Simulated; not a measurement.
## Relaxing KLi

Method: DFT PBE+D3(BJ), scalar-relativistic, plane waves, PAW. Settings: 420 eV cutoff, 10×10×10 k-mesh, Gaussian smearing of 0.10 eV, no spin polarisation.

What was changed: 2 of 4 Li sites taken by K, cell and atoms relaxed.

Command:

```bash
dft run input.yaml --threads 1 --pin off --max-ram 2560MiB --backend cpu --events-out ev --progress --plain --runs-dir out
```

Input:

```yaml
crystal:
  lattice:
    - [0.0, -4.2305543514, 4.2305543514]
    - [4.2305543514, -4.2305543514, 0.0]
    - [4.2305543514, 0.0, 4.2305543514]
  atoms:
    - { symbol: K, position: [0.0, 0.0, 0.0] }
    - { symbol: Li, position: [0.25, 0.25, 0.25] }
    - { symbol: K, position: [0.5, 0.5, 0.5] }
    - { symbol: Li, position: [0.75, 0.75, 0.75] }
basis:
  ecutwfc: 420
kpoints:
  mp_grid: { grid: [10, 10, 10] }
hamiltonian:
  xc: pbe
  dispersion: d3bj
scf:
  occupations: { method: gaussian, width: 0.1 }
output:
  forces: true
  stress: true
  eigenvalues: true
relax:
  adjacent_minimum: "off"
  f_tol: 0.015
  max_steps: 60
  cell: { stress_tol: 0.15 }
```

F is the free energy. Steps run on the plane waves of an earlier cell, but the last one, and at times one on the way, on a freshly chosen basis, so a repeated geometry can differ a little in energy.

Steps:

```
step F − F(1) (eV) largest force component (eV/Å) V (Å³/atom) P (GPa)
   1         0.0000                           0.000       37.858     1.06
   2        -0.0386                           0.000       39.763     0.59
   3        -0.0594                           0.000       42.402     0.07
   4        -0.0596                           0.000       42.402     0.07
```

Relaxed structure:

```cif
data_structure
_symmetry_space_group_name_H-M 'P 1'
_symmetry_Int_Tables_number 1
_cell_length_a 6.2133
_cell_length_b 6.2133
_cell_length_c 6.2133
_cell_angle_alpha 60.000
_cell_angle_beta 60.000
_cell_angle_gamma 60.000
_cell_volume 169.61
loop_
_atom_site_label
_atom_site_type_symbol
_atom_site_fract_x
_atom_site_fract_y
_atom_site_fract_z
_atom_site_occupancy
K1 K 0.00000 0.00000 0.00000 1
Li1 Li 0.25000 0.25000 0.25000 1
K2 K 0.50000 0.50000 0.50000 1
Li2 Li 0.75000 0.75000 0.75000 1
```

It takes space group Pm-3m (No. 221, cubic). The conventional cell has a = 4.393 Å, b = 4.393 Å, c = 4.393 Å, α = 90.00°, β = 90.00°, γ = 90.00°. K (site symmetry m-3m) has 8 Li at 3.80 Å as nearest neighbours. Around Li (site symmetry m-3m) lie 8 K at 3.80 Å.

The run converged. Time: 12 s on 1 thread of Intel(R) Xeon(R) 6975P-C (Granite Rapids) (shared host), peak memory 0.52 GiB.